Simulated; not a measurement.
EuGe₃Pd in space group I4mm (No. 107; Eu on 2a, Ge on 4b, Ge on 2a, Pd on 2a), the unnamed program at the r²SCAN level (PAW), all energies at zero smearing, with the estimated change up to a 700 eV cutoff added, with one set of potentials and settings (totals compare only within such a set). Cell of 5 atoms (1 Eu, 3 Ge, 1 Pd): -28677.682 eV.

```json
[
 {"element": "Eu", "reference phase": "P6_3/mmc, 2 atoms in the cell, spin-polarised", "E (eV/atom)": "-8780.2119"},
 {"element": "Ge", "reference phase": "Fd-3m, 2 atoms in the cell", "E (eV/atom)": "-4302.9041"},
 {"element": "Pd", "reference phase": "Fm-3m, 1 atoms in the cell", "E (eV/atom)": "-6985.7456"}
]
```

Formation energy per atom, worked out: (-28677.682 − 1×(-8780.2119) − 3×(-4302.9041) − 1×(-6985.7456))/5 = -0.602 eV/atom (-58 kJ per mol of atoms), at 0 K, without zero-point energy or fitted corrections.

The workflow started from a Materials Project entry (that database holds measured and hypothetical structures alike); the Crystallography Open Database copy checked does not list it. Whether it is the stable phase at ambient conditions was not checked. The cell was relaxed with r²SCAN under the symmetry of its start; its stability against distortions is not shown here. Magnetic state: ferromagnetic, the only order run, not a proven ground state. Caveat: open 4f shells can settle in a state that is not the lowest. Other orbital occupations within this spin state were not tried. No Hubbard U is applied. The references are the lowest solids computed at this level, not always the standard phases. Spin–orbit coupling is left out wherever it is not named.

Potentials: the later of the program's two PAW sets.
